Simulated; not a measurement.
In the unnamed program at the LDA level (PAW), Hf in the bcc (W type) structure (Im-3m) relaxes to a = 3.441 Å.

Electronic character: metallic (no gap).

The bulk modulus is 112 GPa. The relaxed-ion elastic constants in GPa are C11 = 92.9, C12 = 124, C44 = 49.8.

This is a known high-temperature phase of the composition, computed here at zero pressure and temperature. The cell was relaxed with LDA under the symmetry of its start. At this level the phase is mechanically unstable. No spin polarisation was allowed. As this level gives no gap, shear constants depend on the k-mesh and smearing (Fermi–Dirac, 0.1 eV here). On the denser mesh and wider smearing of the elastic run this cell carries a stress of 0.4 GPa. Spin–orbit coupling is left out wherever it is not named.

Potentials: the earlier of the program's two PAW sets. The files were generated under PBE; for other functionals the program regenerates the frozen cores, and for LDA and PBEsol the local potential too.
